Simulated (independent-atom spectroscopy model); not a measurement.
## X-ray reflectivity of ZrO₂ / MoS₂ / Ga₂O₃ / Ti / MgO

Simulated: specular X-ray reflectivity by Parratt recursion with Névot-Croce roughness and Henke factors; no beam divergence or background; θ is the grazing angle of incidence, not 2θ. Photon energy 8047.8 eV; layers from the top.

| layer | density (g/cm³) | thickness (nm) | roughness of its top (nm) |
| --- | --- | --- | --- |
| ZrO₂ | 5.39 | 31.4 | 0.79 |
| MoS₂ | 4.57 | 9.48 | 0.27 |
| Ga₂O₃ | 5.84 | 3.41 | 0.22 |
| Ti | 4.16 | 5.45 | 0.31 |
| MgO | 3.58 | substrate | 0.59 |

```
θ (°)  log₁₀ R
 0.07    -0.01
 0.09    -0.01
 0.11    -0.01
 0.13    -0.02
 0.15    -0.02
 0.17    -0.02
 0.19    -0.03
 0.21    -0.03
 0.23    -0.04
 0.25    -0.05
 0.27    -0.06
 0.29    -0.08
 0.31    -0.14
 0.33    -0.42
 0.35    -0.79
 0.37    -1.08
 0.39    -0.90
 0.41    -1.32
 0.43    -1.91
 0.45    -1.36
 0.47    -1.41
 0.49    -1.94
 0.51    -2.20
 0.53    -1.87
 0.55    -1.92
 0.57    -2.31
 0.59    -2.46
 0.61    -2.19
 0.63    -2.19
 0.65    -2.55
 0.67    -3.19
 0.69    -2.63
 0.71    -2.34
 0.73    -2.42
 0.75    -2.92
 0.77    -4.02
 0.79    -2.89
 0.81    -2.62
 0.83    -2.75
 0.85    -3.34
 0.87    -3.89
 0.89    -3.16
 0.91    -3.04
 0.93    -3.33
 0.95    -4.06
 0.97    -3.59
 0.99    -3.25
 1.01    -3.32
 1.03    -3.83
 1.05    -4.78
 1.07    -3.75
 1.09    -3.48
 1.11    -3.57
 1.13    -3.98
 1.15    -4.68
 1.17    -4.35
 1.19    -4.08
 1.21    -4.07
 1.23    -4.18
 1.25    -4.27
```

The reflectivity stays below one half from 0.33° on. Away from its ends the grid shows 10 minima deeper than 0.02 in log₁₀ R, and log₁₀ R is -4.3 at 1.25°.
